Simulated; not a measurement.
In DFT-PBEsol with PAW potentials, NiO in the nearly rock salt structure (R-3m) relaxes to a = 2.924 Å, c = 7.088 Å. Ni has 6 nearest neighbours from 2.06 Å (octahedral); O has 6 nearest neighbours from 2.06 Å (octahedral). Its formation energy from the elements is -0.60 eV/atom, with no fitted shifts.

It is gapped at this level: 0.73 eV (indirect). The electron mass is 0.90 mₑ (isotropic). The hole mass is 0.48, 0.94, 7.5 mₑ (principal values). The magnetic state found is antiferromagnetic.

An equation-of-state fit gives a bulk modulus of 222 GPa. Perturbation theory gives ε∞ = 22.0 (xx = yy), 22.7 (zz). Born charges are Ni +2.32, O -2.32 e.

The cell lies within 0.08 Å of space group Fm-3m (rock salt), so the lower symmetry may be a remainder of the relaxation or due to the spin order. The cell was relaxed with PBEsol under the symmetry of its start, as lowered by the spin order. Magnetic state: antiferromagnetic, chosen from 5 collinear starts compared on coarse meshes (ties went to the first, and starts can fall back to one state), not a proven ground state. Textbook magnetic order: antiferromagnetic. No Hubbard U is applied. The references are the lowest solids computed at this level, not always the standard phases (solids in place of the gases).

Potentials: the earlier of the program's two PAW sets. The files were generated under PBE; for other functionals the program regenerates the frozen cores, and for LDA and PBEsol the local potential too.
